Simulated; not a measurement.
**NbAu2 under strain**

The calculation used DFT r2SCAN, scalar-relativistic, plane waves, PAW. Run with 500 eV cutoff, 12×12×18 k-mesh, Gaussian smearing of 0.10 eV, no spin polarisation.

The relaxed crystal:

```
CELL_PARAMETERS angstrom
4.66124 0.00000 0.00000
-2.33062 4.03675 0.00000
0.00000 0.00000 2.74372
ATOMIC_POSITIONS crystal
Nb 0.00000 0.00000 0.00000
Au 0.33333 0.66667 0.50000
Au 0.66667 0.33333 0.50000
```

Deformation: all cell vectors scaled alike, the atoms relaxed, all within the symmetry that the strain leaves. Energies are extrapolated to zero smearing.

Spin–orbit coupling is left out, which can shift energies with elements as heavy as these.

| strain (%) | ΔE (meV/atom) | a (Å) | b (Å) | c (Å) |
| --- | --- | --- | --- | --- |
| -3.0 | 96.9 | 4.521 | 4.521 | 2.661 |
| -2.0 | 41.4 | 4.568 | 4.568 | 2.689 |
| -1.0 | 10.0 | 4.615 | 4.615 | 2.716 |
| +0.0 | 0.0 | 4.661 | 4.661 | 2.744 |
| +1.0 | 9.0 | 4.708 | 4.708 | 2.771 |
| +2.0 | 34.7 | 4.754 | 4.754 | 2.799 |
| +3.0 | 75.1 | 4.801 | 4.801 | 2.826 |

(1) What stiffness (1/V) d²E/dε² at zero strain does a cubic fit over all points give?

Results:

(1) A cubic fit gives (1/V) d²E/dε² = 1780 GPa at zero strain (nine times the bulk modulus at fixed shape).

Time and hardware: 7 of the runs behind this (r2SCAN single point; inputs of 3 atoms) needed 30 to 41 s of wall time each (median 34 s), on one thread of Arm Neoverse V1 or Arm Neoverse V2. Launch command: `dft run input.yaml --threads 1 --pin off --max-ram 2560MiB --backend cpu --events-out ev --progress --plain --runs-dir out`. The hosts were shared, and the program was a development build.
